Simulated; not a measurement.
Ni₂Si (Co2Si type, space group Pnma)

```
Ni2Si
1.0
    4.93785     0.00000     0.00000
    0.00000     3.69566     0.00000
    0.00000     0.00000     7.00770
Ni Si
8 4
Direct
  0.54217   0.25000   0.79440
  0.04217   0.25000   0.70560
  0.45783   0.75000   0.20560
  0.95783   0.75000   0.29440
  0.17043   0.25000   0.06003
  0.67043   0.25000   0.43997
  0.82957   0.75000   0.93997
  0.32957   0.75000   0.56003
  0.71035   0.25000   0.11441
  0.21035   0.25000   0.38559
  0.28965   0.75000   0.88559
  0.78965   0.75000   0.61441
```

The slice is a (1 0 -1) plane (indices of the conventional cell) through the point (0.170, 0.250, 0.060) (fractional), spanned by u = [010] and v = [101] in vectors of this cell: u (3.70 Å) and v (8.57 Å, at 90° to u). It covers one period; positions are fractions (u, v).

Method: r2SCAN (plane waves to 500 eV, PAW, scalar-relativistic). k mesh 8×10×6. Inside the PAW spheres the values are not all-electron values, and peaks at nuclei hang on which shells count as valence. Ni2Si is run without spin polarisation. Ni2Si was relaxed with its symmetry unable to fall. Relaxed Ni2Si has the space group of a phase filed in the COD or a table of measured cells, and wasn't matched to it further.

**Question.** Sketch the valence electron density on this plane as a map.

**Answer.** 
```
|88663322111111223366|
|44332211222222112233|
|11111111222222111111|
|11111111222222111111|
|11111111222222111111|
|22221111222222111122|
|22221111222222111122|
|22221122222222221122|
|11112222221122222211|
|11112222110011222211|
|11112222111111222211|
|33222222222222222222|
|55442222222222222244|
|77552211111111112255|
|55442211111111112244|
|33221111111111111122|
|22111111112211111111|
|11111122334433221111|
|11111122445544221111|
|11111122445544221111|
|22221111223322111122|
|44332211111111112233|
|88663311111111113366|
|99884411111111114488|
```
Scale: ten equal steps from -1.02 (start of '0') to 1.78 (end of '9'), in the order '0123456789'. Values: log₁₀ of the valence density in e/Å³. The map has 10 points along u (two characters each, u = 0 at the left) and 24 along v (v = 0 in the bottom row). The scale is logarithmic, as a density can span decades between atoms and voids.
